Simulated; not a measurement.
Input:

GaP:
```xyz
2
Lattice="0.0000 2.7257 2.7257 2.7257 0.0000 2.7257 2.7257 2.7257 0.0000" Properties=species:S:1:pos:R:3 pbc="T T T"
P      4.0885     4.0885     4.0885
Ga     0.0000     0.0000     0.0000
```

This is the r²SCAN-relaxed structure.

**Question.** All from DFT-r²SCAN with PAW potentials, unless another level is named. Estimate the static dielectric constant ε0 (ions relaxed, cell fixed).

**Answer.** 11.4.

**Question.** Give the Bader charges.

**Answer.** P -0.91, Ga +0.91 e.

**Question.** Give the Born charges (a third of the trace).

**Answer.** P -2.15, Ga +2.15 e.

**Question.** And the electronic dielectric constant ε∞ (DFPT)?

**Answer.** 9.36.

**Question.** And the largest static χ(2) component?

**Answer.** 84 pm/V.

Space group F-43m (zinc blende). The r²SCAN relaxation kept the symmetry of its start; phonons on a q-mesh show no instability. Spin–orbit coupling is left out wherever it is not named.

Potentials: the later of the program's two PAW sets.
